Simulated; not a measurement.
Formation energies at 0 K from DFT-PBEsol with PAW potentials, against the elements in the same set-up, with no fitted corrections:

| phase | ΔH_f (eV/atom) |
|---|---|
| HfN, anti-NiAs type (N on the Ni sites, Hf on the As sites) | -1.846 |
| Hf2N, anti-rutile | -1.338 |
| Hf3N4, I-43d (Hf on 12a, N on 16c) | -1.707 |

Task: Is Hf3N4, I-43d (Hf on 12a, N on 16c) stable against these phases and the elements?

Result: The lowest competing mixture is 0.86 HfN + 0.14 N (fractions of atoms) at -1.583 eV/atom, so it lies 124 meV/atom below it and is stable within this set. Rock-salt HfN, the usual form of the mononitride, is not in this set, nor are other forms of Hf3N4. The margin is therefore only against anti-NiAs-type HfN and nitrogen, and doesn't show that this Hf3N4 is stable in the real Hf–N system.

Not the usual ambient phase: HfN, anti-NiAs type; Hf3N4, I-43d (Th3P4 type, made at high pressure). Standing as an ambient phase not checked: Hf2N, anti-rutile. All cells were relaxed under the symmetry of their starts (and spin orders); stability against distortions was not tested throughout. Rows with no word on spin ran without spin polarisation. Scalar-relativistic: spin–orbit coupling is off unless named, which matters more the heavier the elements.

Potentials: the later of the program's two PAW sets.

Formation energies count from the lowest solids of the elements computed at the same level, not from gases.
